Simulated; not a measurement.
**LaGa3Cu**

Computed with an electronic-structure code (plane waves, PAW, 500 eV cutoff): r²SCAN, scalar-relativistic, no spin polarisation, 10×10×10 k-mesh, Gaussian smearing of 0.05 eV; PAW files: the program's generated set soft_2.

```xyz
5
Lattice="-2.1396 2.1396 5.2053 2.1396 -2.1396 5.2053 2.1396 2.1396 -5.2053" Properties=species:S:1:pos:R:3 pbc="T T T"
La    0.0000    0.0000    1.4707
Ga    0.0000    2.1396    4.0795
Ga    2.1396    0.0000    4.0795
Ga    0.0000    0.0000    7.6933
Cu    0.0000    0.0000    5.2776
```

The chain of runs began from a measured cell (COD), expanded in volume.

The run above is the reference. The same cell was run again with other input settings; several of them aren't fit for production, so the rows show the settings' effect and aren't properties of the material.

```tsv
keys changed	outcome	ΔE (meV/atom)	P (GPa)	gap on the mesh (eV)	cell moment (μB)	largest force component (eV/Å)	SCF iterations	rough core-seconds	new warnings
none (reference)	converged	0.0	0.0	metal	–	0.003	–	–	–
kpoints.mp_grid.grid: [10, 10, 10] → [15, 15, 15]; scf.mixing.algorithm: "msr1"; scf.mixing.beta: 0.1	converged	-0.2	0.0	metal	–	0.024	12	230	–
kpoints.mp_grid.shift: [0.5, 0.5, 0.5]; scf.eigensolver.kind: "davidson"; scf.occupations.width: 0.05 → null; scf.occupations.method: "gaussian" → "tetrahedron"	converged	-0.4	-0.1	metal	–	0.074	12	150	band table not solved further; tetrahedron derivatives may miss energy slope
kpoints.mp_grid.grid: [10, 10, 10] → [12, 12, 12]; scf.mixing.algorithm: "broyden"; scf.mixing.beta: 0.7; scf.mixing.ndim: 16	converged	0.2	0.0	metal	–	0.028	12	140	–
kpoints.mp_grid.shift: [0.5, 0.5, 0.5]; kpoints.mp_grid.grid: [10, 10, 10] → [12, 12, 12]	converged	0.0	0.0	metal	–	0.009	11	130	–
hamiltonian.xc: "r2scan" → "lda"; scf.n_extra_bands: 16	converged	–	-4.9	metal	–	0.097	8	70	–
hamiltonian.dispersion: "d3bj"; kpoints.mp_grid.grid: [10, 10, 10] → [5, 5, 5]	converged	–	-1.6	metal	–	0.028	11	24	dispersion damping borrowed
scf.mixing.algorithm: "broyden"; scf.mixing.beta: 0.3; scf.mixing.ndim: 2	converged	0.0	0.0	metal	–	0.003	17	110	–
scf.lower_state_search: "standard"	converged	0.0	0.0	metal	–	0.003	11	110	–
```

ΔE is the energy with the smearing extrapolated to zero. It is left out where the change alters the Hamiltonian or the spin treatment. The varied runs start from atomic densities (corrected by the program's trained start where that serves), with the default search for lower states unless a row changes it.

What happens with these changes: scf.convergence.dr2_threshold: 1e-05; scf.occupations.width: 0.05 → null; scf.occupations.method: "gaussian" → "tetrahedron"?

outcome converged, ΔE (meV/atom) -0.4, P (GPa) -0.1, gap on the mesh (eV) metal, largest force component (eV/Å) 0.067, SCF iterations 9, rough core-seconds 80, new warnings band table not solved further; force scf threshold loose; stress scf threshold loose; tetrahedron derivatives may miss energy slope.

The pair part of a dispersion correction pulls inward (a three-body part mostly pushes out), and in metals and ionic crystals with large ions it often overbinds.

Of the reference: No spin–orbit coupling, a notable omission for heavy elements.

Hardware for the timed runs behind this: 4 threads of Arm Neoverse V2. The hosts were shared with other jobs. The program was a development build.
